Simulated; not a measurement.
BaF2:
Space group Pnma (No. 62); a = 6.643 Å, b = 4.014 Å, c = 7.857 Å, α = β = γ = 90.00°

| atom | site | symmetry | x | y | z |
|---|---|---|---|---|---|
| Ba | 4c | .m. | 0.2498 | 0.7500 | 0.1145 |
| F | 4c | .m. | 0.0278 | 0.2500 | 0.3329 |
| F | 4c | .m. | 0.1413 | 0.2500 | 0.9297 |

Relaxed with PBEsol.

Question: Give the optical modes at the zone centre with their infrared activity from DFPT, DFT-PBEsol with PAW potentials.

Answer: Transverse frequencies, without the LO–TO term; a row sums one degenerate level.

| ω (cm⁻¹) | degeneracy | IR ((D/Å)²/amu) | activity | symmetry |
|---|---|---|---|---|
| 38 | 1 | 0.00 | IR-inactive | Au |
| 64 | 1 | 0.00 | IR-inactive | B3g |
| 72 | 1 | 0.00 | IR-inactive | Ag |
| 79 | 1 | 1.41 | IR | B1u |
| 80 | 1 | 0.00 | IR-inactive | B1g |
| 90 | 1 | 3.78 | IR | B3u |
| 108 | 1 | 0.00 | IR-inactive | Ag |
| 135 | 1 | 0.00 | IR-inactive | B2g |
| 141 | 1 | 16.29 | IR | B2u |
| 143 | 1 | 0.00 | IR-inactive | Ag |
| 148 | 1 | 7.05 | IR | B1u |
| 148 | 1 | 0.00 | IR-inactive | Au |
| 152 | 1 | 0.00 | IR-inactive | B1g |
| 153 | 1 | 0.00 | IR-inactive | B2g |
| 166 | 1 | 0.00 | IR-inactive | B3g |
| 168 | 1 | 11.43 | IR | B3u |
| 170 | 1 | 0.00 | IR-inactive | B2g |
| 186 | 1 | 0.00 | IR-inactive | Ag |
| 186 | 1 | 6.92 | IR | B1u |
| 187 | 1 | 4.13 | IR | B3u |
| 214 | 1 | 2.01 | IR | B3u |
| 225 | 1 | 0.00 | IR-inactive | B2g |
| 225 | 1 | 0.00 | IR-inactive | Au |
| 238 | 1 | 0.00 | IR-inactive | B2g |
| 242 | 1 | 5.52 | IR | B2u |
| 246 | 1 | 0.00 | IR-inactive | Ag |
| 253 | 1 | 0.00 | IR-inactive | B1g |
| 258 | 1 | 0.00 | IR-inactive | Ag |
| 259 | 1 | 0.00 | IR-inactive | B3g |
| 265 | 1 | 6.43 | IR | B1u |
| 296 | 1 | 1.44 | IR | B1u |
| 312 | 1 | 0.00 | IR-inactive | B2g |
| 335 | 1 | 0.15 | IR | B3u |

Question: How high does the top mode go among those that the LO–TO term moves?

Answer: 345 cm⁻¹ for q along x, 344 cm⁻¹ for q along y, 373 cm⁻¹ for q along z.

The workflow started from a Materials Project entry (that database holds measured and hypothetical structures alike); the Crystallography Open Database copy checked does not list it. It is not the phase usual at ambient conditions (space group No. 225). The PBEsol relaxation kept the symmetry of its start; of distortions, only those at the zone centre were tested. Spin–orbit coupling is left out wherever it is not named.

Potentials: the later of the program's two PAW sets.
